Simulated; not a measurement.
## How far is this TiGe₂ from the hull?

The calculation used DFT PBE, scalar-relativistic, plane waves, PAW. All cells share a 420 eV cutoff and Γ-centred k meshes spaced at most about 0.3 Å⁻¹ (about 0.25 or finer for metals, 2π included). No spin polarisation.

Energies over the elements count from the elements' standard structures at the same level, with no fitted energy shifts.

All energies are static (0 K, no zero-point motion).

The competitors are the elements and 6 reference phases of this chemical system (from databases or known types: Ti3Ge, Ti5Ge3, Ti5Ge4, Ti6Ge5, TiGe, TiGe2), relaxed at the same level; other known phases may be missing.

The candidate was reached from: random cell.

Space group P4/mmm (No. 123). a = 3.596 Å, b = 3.596 Å, c = 8.527 Å, α = 90.00°, β = 90.00°, γ = 90.00°
```json
{"atom": "Ti", "site": "2g", "symmetry": "4mm", "x": "0.0000", "y": "0.0000", "z": "0.7528"}
{"atom": "Ge", "site": "2f", "symmetry": "mmm.", "x": "0.5000", "y": "0.0000", "z": "0.0000"}
{"atom": "Ge", "site": "2h", "symmetry": "4mm", "x": "0.5000", "y": "0.5000", "z": "0.6461"}
```

Question: Is it stable, and against what?

Answer: Not the lowest form: another structure of the same formula lies lower. Its formation energy is -0.130 eV/atom. The lowest competing phase at this composition is this:

```csv
phase,space group,source,share of atoms,ΔE_f (eV/atom)
TiGe2,Fddd (No. 70),COD,1.0000,-0.424
```

The candidate lies 0.29 eV/atom above this phase. The candidate matches no cell in the subsets of the Crystallography Open Database and the Materials Project at hand. The margin is far too high for a likely synthesis. 
